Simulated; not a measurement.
**ZnS: one structure**

A model phase of ZnS is cubic.

Simulated powder pattern, Cu Kα1, λ = 1.54056 Å (kinematic, ideal powder, no thermal factors, no anomalous dispersion; the 18 strongest lines at most, above 1 %, up to 2θ = 90°):

| 2θ (°) | I/Imax (%) |
|---|---|
| 30.47 | 26 |
| 35.32 | 100 |
| 50.81 | 67 |
| 60.41 | 12 |
| 63.40 | 22 |
| 74.71 | 9.9 |
| 82.78 | 4.1 |
| 85.44 | 28 |

Problem. Assign Miller indices and find the cell.

Solution. With 1/d² = (h² + k² + l²)/a², the values of sin²θ stand in the ratios 3 : 4 : 8 : 11 : 12 : 16 : 19 : 20. Centring F, a = b = c = 5.078 Å, α = β = γ = 90.00°. Lines: 30.47° (111), 35.32° (200), 50.81° (220), 60.41° (311), 63.40° (222), 74.71° (400), 82.78° (331), 85.44° (420). The structure behind the pattern has space group Fm-3m (No. 225); the lines alone need not fix it.

The structure was relaxed: HSE06, not spin-polarised, no dispersion term. The cell is a decorated prototype, which may or may not be a known phase. Worked out with spglib and pymatgen to 0.01 Å.
